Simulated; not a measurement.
Molecular dynamics on a 1×1×1 supercell (4 atoms) of MgSnP2 (ordering on zincblende), relaxed with r2SCAN. Forces come from PBE in a plane-wave code: a Langevin thermostat at fixed volume, 800 K, steps of 2 fs. Classical nuclei, no spin polarisation; a few dozen steps show the first response, not equilibrium. The structure comes from a prototype and may be hypothetical.

```yaml
crystal:
  lattice:
    - [2.068870209, 1.1944627721, 6.7767425307]
    - [-2.068870209, 1.1944627721, 6.7767425307]
    - [0.0, -2.3889255442, 6.7767425307]
  atoms:
    - { symbol: Mg, position: [1.0079247156, 0.0079247156, 0.0079247156] }
    - { symbol: Sn, position: [0.491756403, 0.491756403, 0.491756403] }
    - { symbol: P, position: [0.3724192581, 0.3724192581, 0.3724192581] }
    - { symbol: P, position: [0.8778996232, 0.8778996232, 0.8778996232] }
kpoints:
  mp_grid: { grid: [4, 4, 4] }
hamiltonian:
  xc: pbe
scf:
  occupations: { method: fermi_dirac, width: 0.069 }
md:
  ensemble: nvt_langevin
  temperature: 800
  timestep: 2.0
  n_steps: 40
  initial_velocities: maxwell_boltzmann
  seed: 5723
```

Command: `dft run input.yaml --threads 4 --pin off --max-ram 3686MiB --backend cpu --events-out ev --progress --plain --runs-dir out`.

Question: What wall time did it need on 4 threads of Arm Neoverse V1, on a shared host, and what peak of host memory did it reach?

Answer: About 58 s, with a peak of 0.43 GiB.

Question: How do temperature and energy develop?

Answer: The temperature starts at 600 K, is lowest at step 9 (263 K, 18 fs) and ends at 587 K. The atoms start on their lattice sites with kinetic energy alone, so much of it first passes into potential energy. The first value is 3/4 of the setting, since velocities are drawn without the motion of the centre of mass and T is counted over all atoms. By the last step the atoms have moved 0.24 Å in the root mean square, the drift of the whole cell taken out, 0.29 Å at most.
```csv
step,t (fs),T (K),free energy F from step 0 (meV/atom),kinetic energy (meV/atom),largest force (eV/Å)
0,0,600,0.0,77.6,0.22
1,2,619,1.1,80.0,0.31
2,4,559,3.8,72.2,0.46
3,6,493,7.9,63.7,0.61
4,8,538,13.3,69.5,0.75
5,10,445,19.4,57.6,0.88
6,12,378,25.4,48.9,0.99
7,14,380,31.2,49.2,1.09
8,16,269,36.5,34.7,1.17
9,18,263,40.3,33.9,1.23
10,20,263,42.4,34.0,1.25
11,22,314,42.8,40.6,1.24
12,24,402,41.7,51.9,1.21
13,26,355,39.7,45.9,1.17
14,28,265,38.5,34.3,1.15
15,30,297,38.0,38.3,1.13
16,32,375,36.9,48.5,1.10
17,34,371,35.6,47.9,1.06
18,36,370,33.4,47.8,1.01
19,38,375,31.1,48.5,0.95
20,40,439,28.9,56.7,0.87
21,42,522,26.9,67.4,0.84
22,44,570,25.6,73.7,0.84
23,46,520,25.7,67.3,0.85
24,48,570,27.2,73.7,0.88
25,50,604,29.2,78.1,0.93
26,52,609,30.9,78.7,0.94
27,54,553,33.3,71.5,0.95
28,56,582,36.7,75.2,0.96
29,58,551,40.4,71.3,0.95
30,60,531,44.6,68.7,1.02
31,62,532,49.7,68.8,1.22
32,64,604,56.4,78.1,1.46
33,66,592,65.3,76.5,1.72
34,68,439,75.9,56.7,2.00
35,70,327,85.3,42.3,2.23
36,72,467,91.9,60.4,2.40
37,74,466,96.4,60.3,2.51
38,76,479,98.2,62.0,2.55
39,78,487,95.1,63.0,2.47
40,80,587,87.8,75.9,2.27
```

Positions (Å) and forces (eV/Å) at step 40:
```
Mg   2.242   1.457   7.020     0.208  -2.081  -0.549
Sn  -0.126  -0.007  10.040    -0.596  -0.083  -0.724
P    0.239   0.068   7.521    -0.525   1.997   0.947
P   -0.256  -0.041  17.880     0.912   0.168   0.326
```
